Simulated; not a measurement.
# NbTe2: atoms 1, 2 slide by one cell vector a

Method: DFT, PBE, PAW with the program's default frozen-core files, scalar-relativistic.

Command: `dft run input.yaml --threads 4 --pin off --max-ram 6144MiB --backend cpu --events-out ev --progress --plain --runs-dir out` The run took about 530 s on 4 threads of a shared machine.

```yaml
crystal:
  lattice:
    - [3.7204640793, 0.0, 0.0]
    - [-1.8602320396, 3.2220164065, 0.0]
    - [0.0, 0.0, 7.1482664684]
  atoms:
    - { symbol: Nb, position: [0.0, 0.0, 0.0] }
    - { symbol: Te, position: [0.6666666667, 0.3333333333, 0.74563223] }
    - { symbol: Te, position: [0.3333333333, 0.6666666667, 0.25436777] }
kpoints:
  mp_grid: { grid: [7, 7, 3] }
scf:
  occupations: { method: fermi_dirac, width: 0.05 }
hamiltonian:
  xc: pbe
  pseudopotentials: { kind: paw }
output:
  forces: true
neb:
  images: 3
  f_tol: 0.05
  max_iterations: 40
  relax_end_points: true
  final_atoms:
    - { symbol: Nb, position: [1.0, 0.0, 0.0] }
    - { symbol: Te, position: [1.6666666667, 0.3333333333, 0.74563223] }
    - { symbol: Te, position: [0.3333333333, 0.6666666667, 0.25436777] }
```

Spin polarisation is left out, and whether a magnetic state lies lower isn't shown here.

Spin–orbit coupling is left out, though it moves levels of the heavy atoms by tenths of an eV or more.

Structure from Materials Project entry mp-1018150 (possibly hypothetical).

Energies of the images in meV per cell, from the first image of the last iteration (-18513.4851 eV):

| iteration | image 0 | image 1 | image 2 | image 3 | image 4 |
| --- | --- | --- | --- | --- | --- |
| 0 | 0 | 1641 | 3927 | 1641 | 0 |
| 1 | 0 | 902 | 1704 | 902 | 0 |
| 2 | 0 | 777 | 977 | 777 | 0 |
| 3 | 0 | 763 | 386 | 763 | 0 |
| 4 | 0 | 731 | 140 | 731 | 0 |
| 5 | 0 | 722 | 101 | 722 | 0 |
| 6 | 0 | 720 | 71 | 720 | 0 |

**Question.** Give the energy profile of the last iteration and its highest point.

**Answer.** 0, 720, 58, 725, 0 meV; the highest image, number 3, lies 725 meV over the first. All periodic images of the moving atoms move together, so this isn't the barrier of a lone defect. With so few images, further maxima between them can be missed.

**Question.** What are the positions (Å) and forces (eV/Å) of that image?

**Answer.** 
```
Nb    2.7366    0.2109   -0.0756     0.003  -0.011   0.001
Te    4.6738    1.2382    5.2964    -0.001   0.009  -0.006
Te    0.0306    1.7729    1.9275    -0.002   0.002   0.004
```
